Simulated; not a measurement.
La$_{2}$CuO$_{4}$ (space group Cmce)

```yaml
crystal:
  lattice:
    - [2.63330, -6.50915, 0.00000]
    - [2.63330, 6.50915, 0.00000]
    - [0.00000, 0.00000, 5.44465]
  atoms:
    - { symbol: La, position: [0.36133, 0.63867, 0.98704] }
    - { symbol: La, position: [0.63867, 0.36133, 0.01296] }
    - { symbol: La, position: [0.13867, 0.86133, 0.48704] }
    - { symbol: La, position: [0.86133, 0.13867, 0.51296] }
    - { symbol: Cu, position: [0.00000, 0.00000, 0.00000] }
    - { symbol: Cu, position: [0.50000, 0.50000, 0.50000] }
    - { symbol: O, position: [0.25968, 0.24032, 0.75000] }
    - { symbol: O, position: [0.74032, 0.75968, 0.25000] }
    - { symbol: O, position: [0.24032, 0.25968, 0.25000] }
    - { symbol: O, position: [0.75968, 0.74032, 0.75000] }
    - { symbol: O, position: [0.81424, 0.18576, 0.94469] }
    - { symbol: O, position: [0.18576, 0.81424, 0.05531] }
    - { symbol: O, position: [0.68576, 0.31424, 0.44469] }
    - { symbol: O, position: [0.31424, 0.68576, 0.55531] }
```

E(V) scan at fixed shape, V₀ the volume above. The atoms relax within the cell's symmetry.

Computed with PBEsol (plane waves to 420 eV, PAW, scalar-relativistic). k mesh 8×8×7 (Γ-centred), Fermi-Dirac smearing 0.05 eV. E stands for the smeared free energy. Compression counts positive. With the shape held, the modulus is that of even scaling; a crystal free to change shape is softer. La2CuO4 is run without spin polarisation and with no Hubbard U. La2CuO4 was relaxed with its symmetry unable to fall. ΔE is measured from the relaxed starting cell. The last digit holds for this mesh only.

| V (Å³/atom) | ΔE (meV/atom) |
|---|---|
| 11.999 | 71.3 |
| 12.265 | 43.6 |
| 12.532 | 23.5 |
| 12.799 | 10.0 |
| 13.065 | 2.4 |
| 13.332 | 0.0 |
| 13.599 | 2.2 |
| 13.865 | 8.5 |
| 14.132 | 18.3 |
| 14.399 | 31.3 |
| 14.665 | withheld |

Fit a third-order Birch-Murnaghan form (E₀, V₀, B₀, B₀′ free) to the given rows and predict ΔE at V = 14.665.

Least squares on the 10 given rows: ΔE = E₀ + (9V₀B₀/16)·y²·[2 + (B₀′ − 4)y], y = (V₀/V)^(2/3) − 1, with V₀ = 13.332 Å³/atom, B₀ = 137.7 GPa (160.2 GPa = 1 eV/Å³; the term in eV is multiplied by 1000), B₀′ = 5.23, E₀ = 0.02 meV/atom; root-mean-square residual 0.03 meV/atom. At 14.665 the fit gives 47.0 meV/atom; the calculation gives 47.0 meV/atom, the same to the digits shown. For the pressure the fit gives -10.2 GPa against the computed -10.2 GPa.

(Under strain, the slope of the energy per volume gives the stress and its curvature an elastic modulus.)
